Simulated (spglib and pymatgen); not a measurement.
**Mg3Sb2 structure problem**

```yaml
crystal:
  lattice:
    - [4.57252, 0.00000, 0.00000]
    - [-2.28626, 3.95992, 0.00000]
    - [0.00000, 0.00000, 7.24475]
  atoms:
    - { symbol: Mg, position: [0.00000, 0.00000, 0.00000] }
    - { symbol: Mg, position: [0.33333, 0.66667, 0.36662] }
    - { symbol: Mg, position: [0.66667, 0.33333, 0.63338] }
    - { symbol: Sb, position: [0.33333, 0.66667, 0.77187] }
    - { symbol: Sb, position: [0.66667, 0.33333, 0.22813] }
```

Task: Convert this structure to an XYZ file.

Result: 
```xyz
5
Lattice="4.5725 0.0000 0.0000 -2.2863 3.9599 0.0000 0.0000 0.0000 7.2447" Properties=species:S:1:pos:R:3 pbc="T T T"
Mg     0.0000     0.0000     0.0000
Mg     0.0000     2.6399     2.6561
Mg     2.2863     1.3200     4.5887
Sb     0.0000     2.6399     5.5920
Sb     2.2863     1.3200     1.6527
```

Structure: Materials Project mp-2646, relaxed with DFT. Analysis: spglib and pymatgen, 0.01 Å.
